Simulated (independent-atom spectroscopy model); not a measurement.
**Electron backscattering and penetration of Tb₂Zn₁₇**

Material: Tb₂Zn₁₇, density 8.068 g/cm³ (from a DFT-relaxed cell). Monte Carlo simulation with 6000 electron tracks, free-atom Dirac elastic cross sections and the Joy-Luo stopping power; no straggling, secondaries or channelling.

Beam tilt 70° from the normal.

| beam (keV) | backscatter coefficient | mean exit energy / beam energy | depth holding 99 % of tracks (nm) | median deposition depth (nm) | radius holding 90 % of exits (nm) |
| --- | --- | --- | --- | --- | --- |
| 7 | 0.59 | 0.81 | 180 | 44 | 110 |
| 20 | 0.61 | 0.83 | 980 | 250 | 590 |
| 25 | 0.61 | 0.83 | 1500 | 370 | 840 |

Run: 0.91 s of CPU time on 1 thread of Intel(R) Xeon(R) Processor @ 2.60GHz (shared host), peak memory 0.87 GiB.
